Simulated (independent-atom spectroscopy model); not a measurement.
Simulated: angle-resolved photoelectron peak ratio of a uniform film on a substrate, with effective attenuation lengths from TPP-2M inelastic mean free paths (nominal band gaps) corrected for elastic scattering by the single-scattering albedo, Dirac-Hartree-Slater cross sections, magic-angle geometry in the dipole approximation. Angles are from the surface normal. Film LiNbO₃ (4.25 g/cm³) on MgO (3.58 g/cm³), photon energy 9251.7 eV, peaks Nb 2p3/2 (film) and Mg 1s (substrate).

Attenuation lengths: 9.50 nm for the film peak in the film, 10.8 nm for the substrate peak in the film and 12.8 nm in the substrate.

Q: The model is R = R∞·[1 − exp(−d/(L_f cos θ))]/exp(−d/(L_s cos θ)), with L_f and L_s the lengths of the film and substrate peaks in the film, and R∞ = 1.205 the ratio of the two bulk signals. How thick is the film?

```
emission angle (°)  film/substrate ratio
                 0                 0.321
                10                 0.326
                20                 0.343
                30                 0.376
                40                 0.431
                45                 0.472
                50                 0.527
                55                 0.602
```

A: d = 2.3 nm. At normal emission 1 − exp(−d/L_f) = 0.215 and exp(−d/L_s) = 0.808, which gives R ≈ 0.321.
